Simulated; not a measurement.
ZnCdO2, ordered on the zincblende lattice (P-4m2) with 4 atoms a cell, relaxed with r2SCAN, was run in a PAW code under altered settings. All numbers are computed, without spin polarisation but where a row says otherwise.

```xyz
4
Lattice="3.3660 0.0000 0.0000 0.0000 3.3660 0.0000 0.0000 0.0000 4.8935" Properties=species:S:1:pos:R:3 pbc="T T T"
Zn    0.0000    0.0000    0.0000
O     0.0000    1.6830    1.0513
Cd    1.6830    1.6830    2.4468
O     1.6830    0.0000    3.8422
```

The base run's other keys:
```yaml
kpoints:
  mp_grid: { grid: [4, 4, 2] }
hamiltonian:
  xc: hse06
scf:
  occupations: { method: fermi_dirac, width: 0.02 }
  n_extra_bands: 5
```

It takes 30 iterations with 1073 plane waves at 420 eV and 12 k points, and leaves a mean stress of +0.83 GPa. The gap over this mesh is 1.470 eV.

Outcomes, with energy and stress as changes against the base:

| setting | outcome | ΔF (meV/atom) | Δ mean stress (GPa) | gap on the mesh (eV) | iterations |
| --- | --- | --- | --- | --- | --- |
| PBE hybrid, exx coeff 0.2, omega 0.5 1/Å | converged | – | +1.4 | 0.708 | 24 |
| PBE hybrid, exx coeff 0.3, omega 0.2078 1/Å | converged | – | -0.7 | 1.788 | 29 |
| scf.n_extra_bands: 5000 | refused | – | – | – | – |
| scf.mixing.beta: -0.3 | refused | – | – | – | – |

A dash marks a value that wasn't obtained or can't be compared. Stress is positive in compression. The base's mesh is coarse for a hybrid, so its own values aren't converged.

- PBE hybrid, exx coeff 0.2, omega 0.5 1/Å. That is 20 % exact exchange, screened with ω = 0.5 1/Å, against HSE06's 25 % screened at 0.208 1/Å. The mean stress moves by +1.4 GPa and the gap on the mesh by -0.762 eV (to 0.708). Totals of different functionals aren't comparable.
- PBE hybrid, exx coeff 0.3, omega 0.2078 1/Å. That is 30 % exact exchange, screened with ω = 0.2078 1/Å, against HSE06's 25 % screened at 0.208 1/Å. The mean stress moves by -0.7 GPa and the gap on the mesh by +0.317 eV (to 1.788). Totals of different functionals aren't comparable. The program warns that on this mesh the truncation of the exchange isn't bounded, so part of the change can be an error of the mesh.
- scf.n_extra_bands: 5000. The input is refused before any iteration. Error: inconsistent input (scf.n_extra_bands, basis.ecutwfc, kpoints): n_bands = 5022 exceeds the smallest per-k basis n_pw = 1056 (k-point 11, counted from 0 among those solved) — raise basis.ecutwfc or lower scf.n_extra_bands
- scf.mixing.beta: -0.3. The input is refused before any iteration. Error: invalid value for `scf.mixing.beta`: must be finite and in (0, 1]; got -0.3

Spin-orbit coupling is left out.

The stress of a hybrid is loosely converged in these runs.

The meshes of the hybrids are coarse, so their gaps aren't converged to the digits shown.
